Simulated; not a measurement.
Relaxed hypothetical WSe2 (rutile):

```xyz
6
Lattice="6.2064 0.0000 0.0000 0.0000 6.2064 0.0000 0.0000 0.0000 3.3844" Properties=species:S:1:pos:R:3 pbc="T T T"
W      3.1032     3.1032     1.6922
W      0.0000     0.0000     0.0000
Se     4.8804     4.8804     1.6922
Se     1.7772     4.4292     0.0000
Se     4.4292     1.7772     0.0000
Se     1.3260     1.3260     1.6922
```

Scan: atom 1 (W, nearest neighbour Se at 2.513 Å; its periodic images, 3.4 Å or more away, move with it) is displaced along Cartesian z, direction (0.000, 0.000, 1.000) in Cartesian axes, by s. The other atoms stay.

These are PBE (plane waves to 420 eV, PAW, scalar-relativistic) values and carry that method's errors. k mesh 6×6×11 (Γ-centred), Fermi-Dirac smearing 0.05 eV. E stands for the smeared free energy. With partly filled bands, energies and forces of such displacements shift with the k mesh and the smearing. Spin-orbit coupling is left out, though W is heavy. WSe2 is run without spin polarisation. WSe2 was placed on the rutile prototype; in this space group it isn't among the measured cells at hand, so it is a hypothetical phase, unless it forms under other conditions; the measured ambient cells at hand have space group No. 194. WSe2 was relaxed with its symmetry unable to fall. The zero of ΔE is the undisplaced structure. The last digit holds for this mesh only.

```tsv
s (Å)	ΔE (meV/cell)
-0.250	296.2
-0.200	186.7
-0.150	withheld
-0.100	46.1
-0.050	11.5
0.000	0.0
0.050	11.5
0.100	46.1
0.150	withheld
0.200	186.7
0.250	296.2
```

Q: Fit an even polynomial form (powers 2, 4, 6) to the given rows and predict ΔE at s = 0.150.

A: Least squares on the 9 given rows: ΔE = (4600)·s² + (720.3)·s⁴ + (24060)·s⁶, in meV/cell with s in Å; root-mean-square residual 0.01 meV/cell. At 0.150 the fit gives 104.1 meV/cell; the calculation gives 104.1 meV/cell, the same to the digits shown. The quadratic term alone would give 103.5 meV/cell.

(A displaced cell: forces are minus the slopes of the energy, force constants its curvatures, and phonons follow from these.)
